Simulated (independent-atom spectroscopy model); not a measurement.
**CaZn₂Sb₂: microprobe k-ratios**

Material: CaZn₂Sb₂, density 5.397 g/cm³ (from a cell in the Crystallography Open Database). Simulated microprobe data: single-scattering Monte Carlo (8000 tracks, Dirac elastic cross sections, Joy-Luo stopping), k-ratios against notional pure-element standards, absorption on the way out, no fluorescence or Coster-Kronig feeding. H to Be give no line.

Input settings:

```yaml
task: "epma"
elements: ["Ca", "Zn", "Sb"]
counts: [1, 2, 2]
density: 5.397   # g/cm^3
beam_energy: 20.0   # keV
take_off_angle: 52.5   # deg
```

Beam 20 keV at normal incidence, take-off angle 52.5°.

```tsv
line	mass share (%)	k-ratio	k / mass fraction	escaping fraction	mean depth (nm)
Ca Kα	9.7	0.105	1.09	0.88	490
Zn Kα	31.6	0.326	1.03	0.96	380
Sb Lα	58.8	0.552	0.94	0.87	490
```

Run: 0.87 s of CPU time on 1 thread of Intel(R) Xeon(R) Processor @ 2.60GHz (shared host), peak memory 0.87 GiB. The time includes the standards where they had not yet been cached.
